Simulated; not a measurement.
Input and command of a calculation (plane waves; scalar-relativistic PAW potentials unless the input names others):

```yaml
crystal:
  lattice:
    - [0.0, 3.616410341, 3.616410341]
    - [3.616410341, 0.0, 3.616410341]
    - [3.616410341, 3.616410341, 0.0]
  atoms:
    - { symbol: Ba, position: [0.0, 0.0, 0.0] }
    - { symbol: Be, position: [0.25, 0.25, 0.25] }
    - { symbol: Be, position: [0.75, 0.75, 0.75] }
basis:
  ecutwfc: 420
kpoints:
  mp_grid: { grid: [12, 12, 12] }
hamiltonian:
  xc: pbe
  pseudopotentials: { kind: nc }
scf:
  occupations: { method: gaussian, width: 0.1 }
  max_iter: 100
output:
  forces: true
  eigenvalues: true
  stress: true
magnetization:
  spin_polarized: true
  spin_orbit: true
```

```bash
dft run input.yaml --threads 1 --pin off --max-ram 2560MiB --backend cpu --events-out ev --progress --plain --runs-dir out
```

What is wrong with this input?

The program refuses it, because of spin-orbit coupling on scalar files and without noncollinear: true (magnetization: not typed → {"spin_polarized": true, "spin_orbit": true}; hamiltonian.pseudopotentials: not typed → {"kind": "nc"}). Without those keys it is accepted.

Abridged log:
```
Error: 2 input errors — fix all and re-run
  1. inconsistent input (magnetization.spin_orbit, magnetization.noncollinear): true requires noncollinear: true — spin–orbit coupling acts on 2-spinor wavefunctions; set both flags
  2. inconsistent input (magnetization.spin_orbit, hamiltonian.pseudopotentials.kind): true requires a fully-relativistic hamiltonian.pseudopotentials.kind (nc_fr or paw_fr), or kind: all_electron without datasets and paw, which then solves Dirac's equation on LAPW. paw_fr resolves this project's PAW files (source: dft) by j as it reads them
```